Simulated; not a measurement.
Collinear states of LiRh

Theory: DFT r2SCAN, scalar-relativistic, plane waves, PAW.

```xyz
2
Lattice="2.6523 0.0000 0.0000 -1.3262 2.2970 0.0000 0.0000 0.0000 4.3266" Properties=species:S:1:pos:R:3 pbc="T T T"
Li    0.0000    0.0000    2.1633
Rh    1.3262    0.7657    0.0000
```

```
plane-wave cutoff                               : 500 eV
Γ-centred k-mesh                                : 18×18×10
occupation rule                                 : Gaussian smearing, 0.1 eV
list of starting moments (μB, in atom order)    : 0 2.5
check for lower electronic states after the SCF : off
```

All runs keep this geometry, which isn't relaxed for the lowest state (largest force there 0.000 eV/Å, pressure -0.8 GPa) and needn't be a stable compound; relaxing each order can shift differences of a few meV. r2SCAN tends to overstate moments in metals, so a weak moment here may be absent in the real material. Site moments are spin moments in atom-centred spheres that scale with the neighbour distance. The states are those that the runs reached from these starts; a lower one can exist. No antiferromagnetic start is among these.

Question: Starts tried: no spin; large parallel starting moments. Which state comes out lowest, and what are the moments?

Answer: The lowest state is ferromagnetic, reached from the start “large parallel starting moments”, with site moments (μB) Rh +0.33. The next state lies only 1.76 meV/atom higher, which mesh, smearing and relaxation can turn, so the order isn't settled.

```csv
start,ends,energy above lowest (meV/atom),site moments (μB),gap on mesh (eV),P (GPa)
no spin,non-magnetic,1.76,none over 0.05,metal,-1.2
large parallel starting moments,ferromagnetic,0.00,Rh +0.33,metal,-0.8
```

Cost: 2 runs of about 1.9 core-minutes in all, on Arm Neoverse V1 (shared hosts).